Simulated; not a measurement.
LaF3 (space group P6_3/mmc)

```
CELL_PARAMETERS angstrom
      4.07650     0.00000     0.00000
     -2.03825     3.53035     0.00000
      0.00000     0.00000    14.41390
ATOMIC_POSITIONS crystal
  La 0.66667 0.33333 0.12500
  La 0.66667 0.33333 0.62500
  La 0.33333 0.66667 0.37500
  La 0.33333 0.66667 0.87500
  F  0.33333 0.66667 0.20950
  F  0.33333 0.66667 0.70950
  F  0.66667 0.33333 0.29050
  F  0.66667 0.33333 0.79050
  F  0.66667 0.33333 0.45950
  F  0.66667 0.33333 0.95950
  F  0.33333 0.66667 0.04050
  F  0.33333 0.66667 0.54050
  F  0.00000 0.00000 0.37500
  F  0.00000 0.00000 0.87500
  F  0.00000 0.00000 0.12500
  F  0.00000 0.00000 0.62500
```

A phonon eigenvector at A = (0.0, 0.0, 0.5) is frozen into this cell: atom i moves by Q times the vector below, so Q is the largest atomic displacement, in Å. The cell is held. It is one choice among 4 degenerate patterns. (q is in reciprocal vectors of the primitive cell; the cell shown is doubled to hold the pattern.)

```
atom      x       y      z
----  -----  ------  -----
La1   0.000  -1.000  0.000
La2   0.000   1.000  0.000
La3   0.000   0.402  0.000
La4   0.000  -0.402  0.000
F5    0.000  -0.480  0.000
F6    0.000   0.480  0.000
F7    0.000  -0.185  0.000
F8    0.000   0.185  0.000
F9    0.000   0.716  0.000
F10   0.000  -0.716  0.000
F11   0.000  -0.842  0.000
F12   0.000   0.842  0.000
F13   0.000   0.353  0.000
F14   0.000  -0.353  0.000
F15   0.000  -0.878  0.000
F16   0.000   0.878  0.000
```

Method: LDA (plane waves to 420 eV, PAW, scalar-relativistic). k mesh 9×9×3 (Γ-centred), Fermi-Dirac smearing 0.05 eV. Energies are smeared free energies. LaF3 is run without spin polarisation. LaF3 was relaxed with its symmetry unable to fall. This is one of several known forms of LaF3; the measured ambient cells at hand have space group No. 165. The zero of ΔE is the undisplaced structure.

```
Q (Å)   ΔE (meV/cell)
------  -------------
-0.180           54.8
-0.150           38.0
-0.120       withheld
-0.090           13.6
-0.060            6.0
-0.030            1.5
0.000             0.0
0.030             1.5
0.060             6.0
0.090            13.6
0.120        withheld
0.150            38.0
0.180            54.8
```

Question: Fit an even polynomial form (powers 2, 4) to the given rows and predict ΔE at Q = 0.120.

Answer: Least squares on the 11 given rows: ΔE = (1677)·Q² + (452.4)·Q⁴, in meV/cell with Q in Å; root-mean-square residual 0.03 meV/cell. At 0.120 the fit gives 24.2 meV/cell; the calculation gives 24.3 meV/cell, so the interpolation is off by -0.1 (-0.4 %). The quadratic term alone would give 24.1 meV/cell.

(A displaced cell: forces are minus the slopes of the energy, force constants its curvatures, and phonons follow from these.)
